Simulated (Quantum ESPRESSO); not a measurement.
## Quadrupole interaction in CsMgBr$_{3}$

```yaml
crystal:
  lattice:
    - [7.64835, 0.00000, 0.00000]
    - [-3.82417, 6.62367, 0.00000]
    - [0.00000, 0.00000, 6.50989]
  atoms:
    - { symbol: Cs, position: [0.66667, 0.33333, 0.25000] }
    - { symbol: Cs, position: [0.33333, 0.66667, 0.75000] }
    - { symbol: Mg, position: [0.00000, 0.00000, 0.50000] }
    - { symbol: Mg, position: [0.00000, 0.00000, 0.00000] }
    - { symbol: Br, position: [0.67969, 0.83985, 0.25000] }
    - { symbol: Br, position: [0.32031, 0.16015, 0.75000] }
    - { symbol: Br, position: [0.83985, 0.67969, 0.75000] }
    - { symbol: Br, position: [0.16015, 0.32031, 0.25000] }
    - { symbol: Br, position: [0.16015, 0.83985, 0.25000] }
    - { symbol: Br, position: [0.83985, 0.16015, 0.75000] }
```
The cell comes from the Materials Project (a computed structure). It is CsMgBr3 in P6₃/mmc; whether this form has been observed was not checked. Stability against distortions was not tested.

Principal values are ordered |Vxx| ≤ |Vyy| ≤ |Vzz|, η = (Vxx − Vyy)/Vzz, and C_Q = eQVzz/h is given by its size. Cores are frozen. Against all-electron runs on small test molecules, this scheme's |Vzz| missed by −5 % on Br. Cs, Mg had no test against all-electron runs. Spin–orbit coupling is left out, a limit on Cs.

Quadrupole moments taken as inputs (sizes, barn, from the tables of PySCF and pymatgen): ¹³³Cs 0.00343, ²⁵Mg 0.199, ⁷⁹Br 0.313.

What do the calculations give at each independent site (field gradients by a PBE PAW density (pw.x of a modified build of Quantum ESPRESSO, JTH datasets) with the all-electron reconstruction of Petrilli and co-workers, 20 Ha, k-mesh 4×4×4 through Γ)?


```csv
site,site symmetry,Vzz (a.u.),η_Q,∣C_Q∣ (MHz)
"Cs (atoms 1, 2)",-6m2,0.297,0.00,0.24 (¹³³Cs)
"Mg (atoms 3, 4)",-3m,-0.028,0.00,1.30 (²⁵Mg)
"Br (atoms 5, 6, 7, 8, 9, 10)",mm2,-1.088,0.39,80.0 (⁷⁹Br)
```
